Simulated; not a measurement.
Notes on a calculation: PaOs₂ (MoPt2-type structure)

Computed with an electronic-structure code (plane waves, PAW, 420 eV cutoff): PBEsol, scalar-relativistic, collinear spin, Γ-centred 12×12×12 mesh, 0.05 eV Gaussian smearing; PAW files: the program's generated set soft_2.

This is a trial structure made by placing the elements on a prototype's sites, so it needn't be the stable form.

Starting cell:

```yaml
crystal:
  lattice:
    - [-1.51760, 2.16124, 4.55281]
    - [1.51760, -2.16124, 4.55281]
    - [1.51760, 2.16124, -4.55281]
  atoms:
    - { symbol: Pa, position: [0.00000, 0.00000, 0.00000] }
    - { symbol: Os, position: [0.64667, 0.64667, 0.00000] }
    - { symbol: Os, position: [0.35333, 0.35333, 0.00000] }
```

Starting moments (μB, in the order of the atoms): 2.0, 0.0, 0.0.

The first steps of the search for zero pressure:

```tsv
run	level	k-mesh	kind	V (Å³/atom)	P (GPa)	gap on the mesh (eV)
1	PBEsol	8×8×8	fixed cell	19.91	-18.3	metal
2	PBEsol	8×8×8	shape and atoms relaxed, volume fixed	19.91	-15.3	metal
```

(1) At which volume does PBEsol reach zero pressure?

Answer:

(1) 17.97 Å³/atom, about 9.8 % under the start.

The steps that followed:

```tsv
run	level	k-mesh	kind	V (Å³/atom)	P (GPa)	E − E(final) (meV/atom)	gap on the mesh (eV)
3	PBEsol	8×8×8	shape and atoms relaxed, volume fixed	18.91	-9.1	–	metal
4	PBEsol	8×8×8	shape and atoms relaxed, volume fixed	17.97	-0.1	–	metal
5	PBEsol	12×12×12	shape and atoms relaxed, volume fixed	17.97	0.0	0.0	metal
```

The final structure (symmetry read at 0.01 Å). The structure is orthorhombic, space group Immm (No. 71). Conventional cell: a = 2.962 Å, b = 4.075 Å, c = 8.933 Å, α = 90.00°, β = 90.00°, γ = 90.00°. Pa (site symmetry mmm) is surrounded by 2 Os at 2.67 Å and 2 Pa at 2.96 Å. Around Os (site symmetry mm2) lie 6 Os at 2.67 to 2.96 Å and 1 Pa at 2.67 Å. (Shells end 15 % past the nearest neighbour.)

- At the final geometry the gap, band path included, is zero (metallic) and no site carries a moment.
- Against the elements' standard states, run alike and uncorrected, the formation energy is 0.16 eV/atom, so this structure is unstable against them at this level.
- The runs in the table took roughly 20 core-minutes.

**Why it comes out so.**

With 45 valence electrons in the calculation's cell and no magnetic order, the bands, two electrons each, can't all be full or empty: band theory demands a metal. (Only strong correlation, outside this picture, could make a Mott insulator of it.)

These numbers lack spin–orbit coupling. The run wasn't fully tested for a lower electronic state. The starting moments died out; a magnetic state reached from other starts isn't excluded.
